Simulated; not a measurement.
## zincblende-structured AcP

Method: r²SCAN, scalar-relativistic; no spin polarisation; PAW, 600 eV, 6×6×6 k-mesh, Gaussian smearing of 0.05 eV. The datasets are the program's generated set soft_2.

```xyz
2
Lattice="0.0000 3.4381 3.4381 3.4381 0.0000 3.4381 3.4381 3.4381 0.0000" Properties=species:S:1:pos:R:3 pbc="T T T"
Ac    0.0000    0.0000    0.0000
P     1.7190    1.7190    1.7190
```

The structure was built from a prototype; whether the compound forms in it isn't claimed.

The cell is relaxed to zero pressure at this level.

Elastic constants come from the stress of slightly strained cells with relaxed atoms, in GPa, Voigt order xx, yy, zz, yz, xz, xy in the Cartesian frame of the vectors above.

```
47.10 42.52 42.52  0.00  0.00  0.00
42.52 47.10 42.52  0.00  0.00  0.00
42.52 42.52 47.10  0.00  0.00  0.00
 0.00  0.00  0.00  9.93  0.00  0.00
 0.00  0.00  0.00  0.00  9.93  0.00
 0.00  0.00  0.00  0.00  0.00  9.93
```

**Question.** Work out the Voigt, Reuss and Hill moduli.

**Answer.** Voigt: K = (C11 + C22 + C33 + 2(C12 + C13 + C23))/9 = 44 GPa, G = (C11 + C22 + C33 − C12 − C13 − C23 + 3(C44 + C55 + C66))/15 = 6.9 GPa. Reuss, from the compliances S = C⁻¹: K = 44 GPa, G = 4.3 GPa. Hill means: K = 44 GPa, G = 5.6 GPa.

**Question.** And Young's modulus, Poisson's ratio, Pugh's ratio and the anisotropy?

**Answer.** E = 9KG/(3K + G) = 16.0 GPa, ν = (3K − 2G)/(6K + 2G) = 0.44, K/G = 7.92 (over the 1.75 that Pugh's rule, made for metals, takes as the line between brittle and ductile), universal anisotropy index 5G_V/G_R + K_V/K_R − 6 = 3.1. The eigenvalues of C are 4.6, 4.6, 9.9, 9.9, 9.9, 132 GPa, all positive.

**Question.** What sound velocities and Debye temperature follow for a polycrystal?

**Answer.** With a density of 5.270 g/cm³ (mean mass 129.0 u, 40.64 Å³/atom), K = 44.0 and G = 5.56 GPa from the unrounded constants, v_l = √((K + 4G/3)/ρ) = 3120 m/s and v_t = √(G/ρ) = 1030 m/s. The mean [(1/v_l³ + 2/v_t³)/3]^(−1/3) is 1170 m/s, and θ_D = (ħ/k_B)(6π²/V)^(1/3) v_m ≈ 101 K, with V the volume an atom. This is the low-temperature, elastic estimate.

For a cubic crystal three numbers say it all: C11 = 47.1, C12 = 42.5, C44 = 9.9 GPa. K = (C11 + 2C12)/3 = 44.0 GPa. The two shear moduli are C44 and C′ = (C11 − C12)/2 = 2.3 GPa, so Zener's ratio C44/C′ is 4.34: the crystal is stiffest along ⟨111⟩ and softest along ⟨100⟩. The Cauchy pressure C12 − C44 is 33 GPa; pair forces would make it zero if every atom sat on a centre of inversion, which isn't so here, so internal relaxation also enters.

The equation of state, an independent route, gives B0 = 44 GPa, against 44 GPa here.

Run time: 73 s on 2 threads of Arm Neoverse V2 (shared host), peak memory 0.86 GiB.

 Scalar-relativistic only: spin–orbit splittings of the heavy atoms' levels are missing.
